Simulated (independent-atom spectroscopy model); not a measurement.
Calculated for a thin film: kinematic factor at the mean atomic weight, Rutherford cross section in the laboratory frame with L'Ecuyer screening, area = atoms × cross section. Energy loss, isotope splitting and nuclear resonances are left out, resolution is ideal, and atoms about as light as the ion give no peak. Conditions: 1.5 MeV ⁴He ions, scattering angle 165°.

Question: Which composition gives this spectrum?

```csv
energy (keV),relative intensity
549,11.9
1101,36.5
1253,100.0
```

In this model the signal per atom, relative to the largest, is 0.0396 for the peak at 549, 0.365 for the peak at 1101, 1.00 for the peak at 1253.

A. SrV₄O₉
B. Sr₂VO₄
C. Sr₃V₂O₈
D. SrVO₃

Answer: D. Assignments: 549 O, 1101 V, 1253 Sr. Intensity over signal per atom gives O 11.9/0.0396 ≈ 300, V 36.5/0.365 ≈ 100, Sr 100.0/1.00 ≈ 100, in the ratio 3 : 1 : 1.
